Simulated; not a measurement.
CaF$_{2}$:
```
CaF2
1.0
    5.90341     0.00000     0.00000
    0.00000     3.56420     0.00000
    0.00000     0.00000     6.95220
Ca F
4 8
Direct
  0.25052   0.25000   0.89165
  0.74948   0.75000   0.10835
  0.24948   0.75000   0.39165
  0.75052   0.25000   0.60835
  0.48171   0.25000   0.16272
  0.51829   0.75000   0.83728
  0.01829   0.75000   0.66272
  0.98171   0.25000   0.33728
  0.64204   0.75000   0.42429
  0.35796   0.25000   0.57571
  0.85796   0.25000   0.92429
  0.14204   0.75000   0.07571
```

Relaxed with PBEsol. Special points in fractions of this cell's reciprocal vectors: Γ (0.000, 0.000, 0.000); X (0.500, 0.000, 0.000); S (0.500, 0.500, 0.000); Y (0.000, 0.500, 0.000); Z (0.000, 0.000, 0.500); U (0.500, 0.000, 0.500); R (0.500, 0.500, 0.500); T (0.000, 0.500, 0.500).

Question: List the band energies nearest the valence-band maximum at these points for DFT-PBEsol with PAW potentials.

Answer: In eV from the valence-band maximum; about four levels below and three above (degenerate sets whole), none deeper than 8.9 eV; points with the same levels are listed once.

| k | below | above |
|---|---|---|
| Γ | -0.29 -0.11 -0.08 0.00 | 7.71 7.99 8.50 |
| X | -0.35 -0.35 -0.12 -0.12 | 8.56 8.56 8.94 8.94 |
| S | -0.29 -0.29 -0.29 -0.29 | 9.13 9.13 9.13 9.13 |
| Y | -0.35 -0.35 -0.25 -0.25 | 8.84 8.84 9.18 9.18 |
| Z | -0.27 -0.27 -0.18 -0.18 | 8.53 8.53 8.61 8.61 |
| U | -0.36 -0.36 -0.17 -0.17 | 8.80 8.80 9.00 9.00 |
| R | -0.26 -0.26 -0.26 -0.26 | 9.14 9.14 9.14 9.14 |
| T | -0.34 -0.34 -0.34 -0.34 -0.25 -0.25 | 8.81 8.81 9.04 9.04 |

Space group Pnma. The workflow started from a Materials Project entry (that database holds measured and hypothetical structures alike); the Crystallography Open Database copy checked does not list it. It is not the phase usual at ambient conditions (space group No. 225). The PBEsol relaxation kept the symmetry of its start; whether a distortion lowers the energy is not shown.

Potentials: the earlier of the program's two PAW sets. The files were generated under PBE; for other functionals the program regenerates the frozen cores, and for LDA and PBEsol the local potential too.
